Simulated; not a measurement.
K₂MnF₆:
```xyz
9
Lattice="0.0000 4.0594 4.0594 4.0594 0.0000 4.0594 4.0594 4.0594 0.0000" Properties=species:S:1:pos:R:3 pbc="T T T"
K      2.0297     2.0297     2.0297
K      6.0891     6.0891     6.0891
Mn     0.0000     0.0000     0.0000
F      4.0594     4.0594     6.3111
F      4.0594     4.0594     1.8077
F      6.3111     4.0594     4.0594
F      1.8077     4.0594     4.0594
F      4.0594     6.3111     4.0594
F      4.0594     1.8077     4.0594
```
The run started spin-polarised and ended ferromagnetic.

Relaxed with r²SCAN. Independent-particle spectrum: no excitons, no local fields, no scissors shift; 0.1 eV broadening; ε₁ of the summed bands alone.

Tabulate the dielectric function from r²SCAN in a plane-wave PAW code.



| E (eV) | ε₁ xx | ε₂ xx |
|---|---|---|
| 0.0 | 2.35 | 0.00 |
| 0.5 | 2.36 | 0.00 |
| 1.0 | 2.38 | 0.00 |
| 1.5 | 2.41 | 0.00 |
| 2.0 | 2.45 | 0.00 |
| 2.5 | 2.52 | 0.00 |
| 3.0 | 2.62 | 0.00 |
| 3.5 | 2.77 | 0.00 |
| 4.0 | 3.02 | 0.04 |
| 4.5 | 3.49 | 0.00 |
| 5.0 | 5.26 | 0.26 |
| 5.5 | 1.00 | 5.91 |
| 6.0 | 1.23 | 0.01 |
| 6.5 | 5.22 | 1.17 |
| 7.0 | -1.44 | 3.38 |
| 7.5 | 0.87 | 0.00 |
| 8.0 | 2.34 | 2.45 |
| 8.5 | -0.42 | 0.46 |
| 9.0 | 1.00 | 0.02 |
| 9.5 | 1.49 | 0.13 |
| 10.0 | 1.61 | 0.31 |
| 10.5 | 1.69 | 0.39 |
| 11.0 | 1.79 | 0.45 |
| 11.5 | 1.88 | 0.55 |
| 12.0 | 2.11 | 0.65 |

With all bands, ε∞ without local fields is 2.55.

Space group Fm-3m. The first step of the workflow began from a Materials Project structure, measured or hypothetical; the Crystallography Open Database copy checked does not list it. Whether it is the stable phase at ambient conditions was not checked. Symmetry was held in the r²SCAN relaxation; whether a distortion lowers the energy is not shown. Magnetic state: ferromagnetic, chosen from 3 collinear starts compared on coarse meshes (ties went to the first, and starts can fall back to one state), not a proven ground state. Other orbital occupations within this spin state were not tried. No Hubbard U is applied.

Potentials: the later of the program's two PAW sets.
